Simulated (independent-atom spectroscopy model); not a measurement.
## X-ray reflectivity of In / Si

Calculated: specular X-ray reflectivity by Parratt recursion with Névot-Croce roughness and Henke factors; no beam divergence or background; θ is the grazing angle of incidence, not 2θ. Photon energy 10000 eV; layers from the top.

| layer | density (g/cm³) | thickness (nm) | roughness of its top (nm) |
| --- | --- | --- | --- |
| In | 6.38 | 7.98 | 0.63 |
| Si | 2.33 | substrate | 0.22 |

```
θ (°)  log₁₀ R
  0.1    -0.03
 0.15    -0.04
  0.2    -0.17
 0.25    -0.35
  0.3    -0.60
 0.35    -0.93
  0.4    -1.37
 0.45    -1.96
  0.5    -2.84
 0.55    -3.07
  0.6    -2.65
 0.65    -2.52
  0.7    -2.56
 0.75    -2.72
  0.8    -3.00
 0.85    -3.45
  0.9    -4.29
 0.95    -5.01
    1    -4.03
 1.05    -3.73
  1.1    -3.66
 1.15    -3.71
  1.2    -3.89
 1.25    -4.18
  1.3    -4.68
 1.35    -5.43
  1.4    -5.19
 1.45    -4.76
  1.5    -4.58
 1.55    -4.54
  1.6    -4.61
 1.65    -4.78
  1.7    -5.02
 1.75    -5.32
  1.8    -5.50
 1.85    -5.44
  1.9    -5.32
 1.95    -5.25
    2    -5.26
 2.05    -5.33
  2.1    -5.45
 2.15    -5.60
  2.2    -5.73
 2.25    -5.80
  2.3    -5.81
 2.35    -5.80
  2.4    -5.81
 2.45    -5.84
  2.5    -5.91
 2.55    -5.98
  2.6    -6.06
 2.65    -6.13
  2.7    -6.18
 2.75    -6.22
  2.8    -6.25
 2.85    -6.29
  2.9    -6.33
 2.95    -6.39
    3    -6.44
 3.05    -6.50
```

The reflectivity stays below one half from 0.25° on. Away from its ends the grid shows 4 minima deeper than 0.02 in log₁₀ R, and log₁₀ R is -6.5 at 3.05°.
